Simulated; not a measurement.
CaCd₂Sb₂ in space group P-3m1 (No. 164; Ca on 1a, Cd on 2d, Sb on 2d) at seven volumes, r²SCAN in a plane-wave PAW code, shape and atoms relaxed at each. One row is withheld. The gaps are read off a 7×7×4 k-mesh, which can miss the band edges (it can't hold both Γ and M), so the true gaps may be smaller.

| V (Å³/atom) | P (GPa) | gap on the k-mesh (eV) |
|---|---|---|
| 26.341 | 5.12 | 0.69 |
| 27.209 | 3.13 | 0.67 |
| 28.078 | 1.44 | 0.60 |
| 28.946 | 0.00 | 0.54 |
| 29.814 | -1.23 | 0.47 |
| 30.683 | ? | ? |
| 31.551 | -3.15 | 0.35 |

Q: Fit the shown pressures and predict the withheld one.

A: Third-order Birch–Murnaghan: P = (3/2)B₀(x^(7/2) − x^(5/2))[1 + (3/4)(B′ − 4)(x − 1)] with x = (V₀/V)^(2/3). Least squares on the six rows gives V₀ = 28.945 Å³/atom, B₀ = 44.16 GPa, B′ = 4.38. At V = 30.683, x = 0.9619 and P = -2.27 GPa. The run itself gave -2.27 GPa.

Q: Do the same for the gap.

A: A parabola in y = ln(V/V₀) gives E_g = 0.54 + (-2.0)y + (-3)y² eV; at y = 0.0583 that is 0.41 eV. The run gave 0.41 eV.

The workflow started from a Materials Project entry (that database holds measured and hypothetical structures alike); the Crystallography Open Database files this formula in space group No. 164, but the cells were not matched. Whether it is the stable phase at ambient conditions was not checked. The cell was relaxed with r²SCAN under the symmetry of its start; its stability against distortions is not shown here. Scalar-relativistic: spin–orbit coupling is off unless named, which matters more the heavier the elements.

Potentials: the later of the program's two PAW sets.
